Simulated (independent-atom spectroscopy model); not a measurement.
Electron backscattering and penetration of CeTa₃O₉

Material: CeTa₃O₉, density 8.763 g/cm³ (from a DFT-relaxed cell). Monte Carlo simulation with 6000 electron tracks, free-atom Dirac elastic cross sections and the Joy-Luo stopping power; no straggling, secondaries or channelling.

Beam tilt 60° from the normal.

```tsv
beam (keV)	backscatter coefficient	mean exit energy / beam energy	depth holding 99 % of tracks (nm)	median deposition depth (nm)	radius holding 90 % of exits (nm)
2	0.51	0.73	32	6.8	19
25	0.58	0.81	1400	370	810
50	0.59	0.82	4400	1200	2400
```

Run: 1.8 s of CPU time on 1 thread of Intel(R) Xeon(R) Processor @ 2.60GHz (shared host), peak memory 0.87 GiB.
